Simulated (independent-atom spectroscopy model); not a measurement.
Simulated for a thin foil from relativistic binary-encounter-Bethe cross sections with tabulated yields, Coster-Kronig feeding and branching; no absorption or detector response. Only a fixed set of main lines is modelled (Kα, Kβ; from Sc Lℓ, Lη, Lα, Lβ1-4,6,15, Lγ1-3; from Gd Mα and Mβ, which are rough), and Siegbahn partners within 80 eV are merged at their weighted mean. Lines under 0.5 % are left out. Conditions: 300 keV beam, spectrum up to 40 keV.

Problem. Every element of the compound shows at least one peak. Which elements are present, and in what ratio?

```csv
energy (keV),relative intensity
0.811,1.6
0.929,26.4
0.949,6.8
1.023,1.3
2.307,100.0
2.464,6.2
2.905,1.0
3.045,1.0
3.286,27.7
3.443,26.6
3.487,10.9
3.559,2.8
3.663,11.3
3.714,3.0
3.734,4.7
3.905,3.2
3.922,1.2
4.132,1.4
4.160,0.54
4.376,0.93
8.041,26.7
8.905,3.6
24.002,3.3
24.210,6.1
25.044,3.1
25.271,5.8
27.263,1.7
28.471,1.6
```

In this model the signal per atom, relative to the largest, is 0.965 for the peak at 8.041, 0.903 for the peak at 2.307, 1.00 for the peak at 3.286, 0.962 for the peak at 3.443.

Solution. InCuSnS₄. Assignments: 0.811 Cu Lℓ, 0.929 Cu Lα1,2, 0.949 Cu Lβ1, 1.023 Cu Lβ3,4, 2.307 S Kα1,2, 2.464 S Kβ1,3, 2.905 In Lℓ, 3.045 Sn Lℓ, 3.286 In Lα1,2, 3.443 Sn Lα1,2, 3.487 In Lβ1, 3.559 In Lβ3,4, 3.663 Sn Lβ1, 3.714 In Lβ2,15, 3.734 Sn Lβ3,4, 3.905 Sn Lβ2,15, 3.922 In Lγ1, 4.132 Sn Lγ1, 4.160 In Lγ2,3, 4.376 Sn Lγ2,3, 8.041 Cu Kα1,2, 8.905 Cu Kβ1,3, 24.002 In Kα2, 24.210 In Kα1, 25.044 Sn Kα2, 25.271 Sn Kα1, 27.263 In Kβ1,3, 28.471 Sn Kβ1,3. Intensity over signal per atom gives Cu 26.7/0.965 ≈ 28, S 100.0/0.903 ≈ 110, In 27.7/1.00 ≈ 28, Sn 26.6/0.962 ≈ 28, in the ratio 1 : 4 : 1 : 1.
